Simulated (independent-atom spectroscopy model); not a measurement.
Simulated for a thin foil from relativistic binary-encounter-Bethe cross sections with tabulated yields, Coster-Kronig feeding and branching; no absorption or detector response. Only a fixed set of main lines is modelled (Kα, Kβ; from Sc Lℓ, Lη, Lα, Lβ1-4,6,15, Lγ1-3; from Gd Mα and Mβ, which are rough), and Siegbahn partners within 80 eV are merged at their weighted mean. Lines under 0.5 % are left out. Conditions: 120 keV beam, spectrum up to 40 keV.

Question: Which composition gives this spectrum?

| energy (keV) | relative intensity |
| --- | --- |
| 0.811 | 5.3 |
| 0.831 | 1.2 |
| 0.930 | 85.3 |
| 0.949 | 21.9 |
| 1.023 | 4.3 |
| 1.405 | 100.0 |
| 1.449 | 34.2 |
| 1.740 | 72.5 |
| 1.836 | 2.0 |
| 6.151 | 3.3 |
| 6.944 | 75.2 |
| 7.058 | 0.88 |
| 7.745 | 6.2 |
| 7.811 | 32.7 |
| 7.909 | 0.76 |
| 7.939 | 8.4 |
| 8.041 | 73.9 |
| 8.189 | 12.8 |
| 8.905 | 9.9 |
| 9.088 | 5.8 |
| 9.412 | 3.6 |

In this model the signal per atom, relative to the largest, is 0.853 for the peak at 0.930, 1.00 for the peak at 1.405, 0.725 for the peak at 1.740.

A. Er₂Si₃Cu
B. ErSi₂Cu₂
C. Er₂SiCu₃
D. ErSiCu

Answer: D. Assignments: 0.811 Cu Lℓ, 0.831 Cu Lη, 0.930 Cu Lα1,2, 0.949 Cu Lβ1, 1.023 Cu Lβ3,4, 1.405 Er Mα1,2, 1.449 Er Mβ, 1.740 Si Kα1,2, 1.836 Si Kβ1,3, 6.151 Er Lℓ, 6.944 Er Lα1,2, 7.058 Er Lη, 7.745 Er Lβ4, 7.811 Er Lβ1, 7.909 Er Lβ6, 7.939 Er Lβ3, 8.041 Cu Kα1,2, 8.189 Er Lβ2,15, 8.905 Cu Kβ1,3, 9.088 Er Lγ1, 9.412 Er Lγ2,3. Intensity over signal per atom gives Cu 85.3/0.853 ≈ 100, Er 100.0/1.00 ≈ 100, Si 72.5/0.725 ≈ 100, in the ratio 1 : 1 : 1.
